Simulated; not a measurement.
Given:

hypothetical BiWN3 (space group R3c)

```yaml
crystal:
  lattice:
    - [2.84166, 1.64063, 4.78600]
    - [-2.84166, 1.64063, 4.78600]
    - [0.00000, -3.28127, 4.78600]
  atoms:
    - { symbol: W, position: [0.73861, 0.73861, 0.73861] }
    - { symbol: W, position: [0.23861, 0.23861, 0.23861] }
    - { symbol: Bi, position: [0.50726, 0.50726, 0.50726] }
    - { symbol: Bi, position: [0.00726, 0.00726, 0.00726] }
    - { symbol: N, position: [0.40209, 0.52745, 0.95758] }
    - { symbol: N, position: [0.95758, 0.40209, 0.52745] }
    - { symbol: N, position: [0.52745, 0.95758, 0.40209] }
    - { symbol: N, position: [0.02745, 0.90209, 0.45758] }
    - { symbol: N, position: [0.45758, 0.02745, 0.90209] }
    - { symbol: N, position: [0.90209, 0.45758, 0.02745] }
```

The atoms are displaced by Q × the pattern below (from a DFPT mode at Γ, largest move 1; Q in Å), at fixed cell.

```csv
atom,x,y,z
W1,0.000,0.000,-0.378
W2,0.000,0.000,0.378
Bi3,0.000,0.000,-1.000
Bi4,0.000,0.000,1.000
N5,0.268,0.065,0.086
N6,-0.190,0.200,0.086
N7,-0.078,-0.265,0.086
N8,0.268,-0.065,-0.086
N9,-0.078,0.265,-0.086
N10,-0.190,-0.200,-0.086
```

Level of theory: PBE (plane waves to 420 eV, PAW, scalar-relativistic). k mesh 7×7×7 (Γ-centred), Fermi-Dirac smearing 0.05 eV. Energies are smeared free energies. BiWN3 is run without spin polarisation. BiWN3 was placed on the given prototype; in this space group it isn't among the measured cells at hand, so it is a hypothetical phase, unless it forms under other conditions. BiWN3 was relaxed with its symmetry unable to fall. Spin-orbit coupling is left out, though Bi and W are heavy. The zero of ΔE is the undisplaced structure.

The scan covers Q from -0.180 to 0.180 Å in 13 points.

**Question.** Which space group does the distorted structure have?

**Answer.** R3 (No. 146), lowered from R3c.

**Question.** Is the energy the same for equal positive and negative displacements?

**Answer.** Even: the same for both signs.

**Question.** What is the energy change at Q = 0.180 Å?

**Answer.** 246.6 meV/cell.

**Question.** What harmonic wavenumber does the curvature at Q = 0 give?

**Answer.** 93 cm⁻¹.

(For displaced atoms, the force is minus the slope of the energy, and its curvature is a force constant, which sets phonon frequencies.)
